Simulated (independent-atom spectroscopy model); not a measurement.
**Angle-resolved photoemission from 1.1 nm BaTiO₃ on Si**

Simulated: angle-resolved photoelectron peak ratio of a uniform film on a substrate, with effective attenuation lengths from TPP-2M inelastic mean free paths (nominal band gaps) corrected for elastic scattering by the single-scattering albedo, Dirac-Hartree-Slater cross sections, magic-angle geometry in the dipole approximation. Angles are from the surface normal. Film BaTiO₃ (5.71 g/cm³) on Si (2.33 g/cm³), photon energy 5414.7 eV, peaks Ti 1s (film) and Si 1s (substrate).

Attenuation lengths: 0.847 nm for the film peak in the film, 4.82 nm for the substrate peak in the film and 6.42 nm in the substrate.

The ratio is R = R∞·[1 − exp(−d/(L_f cos θ))]/exp(−d/(L_s cos θ)), with L_f and L_s the first two lengths and R∞ = 0.1840 the ratio of the bulk signals, which holds the third.

```csv
emission angle (°),film/substrate ratio
0,0.168
10,0.170
20,0.176
30,0.186
40,0.202
45,0.214
50,0.228
55,0.245
```
